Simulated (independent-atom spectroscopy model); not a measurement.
**Angle-resolved photoemission from 7.9 nm B₄C on Si**

Simulated: angle-resolved photoelectron peak ratio of a uniform film on a substrate, with effective attenuation lengths from TPP-2M inelastic mean free paths (nominal band gaps) corrected for elastic scattering by the single-scattering albedo, Dirac-Hartree-Slater cross sections, magic-angle geometry in the dipole approximation. Angles are from the surface normal. Film B₄C (2.42 g/cm³) on Si (2.33 g/cm³), photon energy 1253.6 eV, peaks B 1s (film) and Si 2s (substrate).

Attenuation lengths: 2.49 nm for the film peak in the film, 2.56 nm for the substrate peak in the film and 2.33 nm in the substrate.

The ratio is R = R∞·[1 − exp(−d/(L_f cos θ))]/exp(−d/(L_s cos θ)), with L_f and L_s the first two lengths and R∞ = 1.281 the ratio of the bulk signals, which holds the third.

```csv
emission angle (°),film/substrate ratio
0,26.7
10,28.1
20,32.8
30,43.8
40,70.4
45,98.9
50,154
55,275
```
